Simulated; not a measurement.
Starting cell, YHSe (space group P-6m2):

```xyz
6
Lattice="3.7637 0.0000 0.0000 -1.8819 3.2595 0.0000 0.0000 0.0000 7.6291" Properties=species:S:1:pos:R:3 pbc="T T T"
Y      0.0000     0.0000     0.0000
Y      0.0000     0.0000     3.8146
H      0.0000     2.1730     0.0000
H      0.0000     2.1730     3.8146
Se     1.8819     1.0865     1.9073
Se     1.8819     1.0865     5.7218
```

The atoms are displaced by Q × the pattern below (from a DFPT mode at A = (0.0, 0.0, 0.5), largest move 1; Q in Å), at fixed cell. (q is in reciprocal vectors of the primitive cell; the cell shown is doubled to hold the pattern.)

```
atom      x      y       z
----  -----  -----  ------
Y1    0.000  0.000   1.000
Y2    0.000  0.000  -1.000
H3    0.000  0.000   0.910
H4    0.000  0.000  -0.910
```

Atoms not listed stay in place.

Calculation: LDA (plane waves to 420 eV, PAW, scalar-relativistic). k mesh 10×10×5 (Γ-centred), Fermi-Dirac smearing 0.05 eV. This structure of YHSe comes from the Materials Project and wasn't matched to a measured cell, so whether it has been observed is unchecked. YHSe is run without spin polarisation. YHSe was relaxed with its symmetry unable to fall.

At one point of the scan the forces (eV/Å) are:

```csv
atom,Fx,Fy,Fz
Y1,0.000,0.000,3.723
Y2,0.000,0.000,-3.723
H3,0.000,0.000,0.052
H4,0.000,0.000,-0.052
Se5,0.000,0.000,0.000
Se6,0.000,0.000,0.000
```

### Question
Which point is it?
A. Q = -0.280 Å
B. Q = -0.093 Å
C. Q = -0.233 Å
D. Q = -0.140 Å

### Answer
C, Q = -0.233 Å

(For displaced atoms, the force is minus the slope of the energy, and its curvature is a force constant, which sets phonon frequencies.)
